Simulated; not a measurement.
A starting guess for NbRu:

```yaml
crystal:
  lattice:
    - [4.82280, 0.00000, 0.00000]
    - [0.00000, 2.80910, 0.00000]
    - [-1.68870, 0.00000, 6.74730]
  atoms:
    - { symbol: Nb, position: [0.74452, 0.00000, 0.33483] }
    - { symbol: Nb, position: [0.25548, 0.00000, 0.66517] }
    - { symbol: Nb, position: [0.00000, 0.00000, 0.00000] }
    - { symbol: Ru, position: [0.50000, 0.50000, 0.00000] }
    - { symbol: Ru, position: [0.25626, 0.50000, 0.33249] }
    - { symbol: Ru, position: [0.74374, 0.50000, 0.66751] }
```

Problem. What pressure and largest force component does PBE in a plane-wave PAW code find here?

Solution. 11.5 GPa and 0.53 eV/Å.

Problem. Cell and atoms are relaxed under the start's symmetry. What changes?

Solution. The volume grows by 4.9 % and the energy changes by -138 meV/atom; space group P2/m. Structure at the end of this first relaxation, on a coarse k-mesh:
```yaml
crystal:
  lattice:
    - [4.60468, 0.00000, 0.02528]
    - [0.00000, 3.07049, 0.00000]
    - [-1.57696, 0.00000, 6.77161]
  atoms:
    - { symbol: Nb, position: [0.69009, 0.00000, 0.32389] }
    - { symbol: Nb, position: [0.30991, 0.00000, 0.67611] }
    - { symbol: Nb, position: [0.00000, 0.00000, 0.00000] }
    - { symbol: Ru, position: [0.50000, 0.50000, 0.00000] }
    - { symbol: Ru, position: [0.20510, 0.50000, 0.34820] }
    - { symbol: Ru, position: [0.79490, 0.50000, 0.65180] }
```

The start of the workflow was typed in or built on a structure type; neither database checked (COD, Materials Project) lists it. COD files the formula under space group No. 123, 221. Its standing as an ambient phase is unchecked. The cell was relaxed with PBE under the symmetry of its start; whether a distortion lowers the energy is not shown. No spin polarisation was allowed.

Potentials: the later of the program's two PAW sets.
